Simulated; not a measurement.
SiGe (Cm) was relaxed and computed twice (plane waves, PAW), once with PBE and once with r²SCAN.

```
                                                                                                  run 1                                                                        run 2
-------------------------------  ----------------------------------------------------------------------  ---------------------------------------------------------------------------
cell                             a = 13.7195 Å, b = 7.9227 Å, c = 7.9226 Å, α = γ = 90.00°, β = 125.25°  a = 13.589 Å, b = 7.847 Å, c = 7.847 Å, α = 90.00°, β = 125.25°, γ = 90.00°
gap (eV)                                                                                           0.39                                                                         0.66
ΔH_f (eV/atom)                                                                                     0.02                                                                         0.01
electron conductivity mass (mₑ)                                                                    0.16                                                                         0.40
```

### Question
Which run used which functional?

### Answer
Run 1 is PBE, run 2 is r²SCAN.

Typed or built starts, not in the databases checked: SiGe, Cm (Pearson symbol mS32). All cells were relaxed under the symmetry of their starts (and spin orders); stability against distortions was not tested throughout. Spin–orbit coupling is left out wherever it is not named.

Potentials: the earlier of the program's two PAW sets. The files were generated under PBE; for other functionals the program regenerates the frozen cores, and for LDA and PBEsol the local potential too.

The program is a plane-wave DFT code.

Formation energies count from the lowest solids of the elements computed at the same level, not from gases.
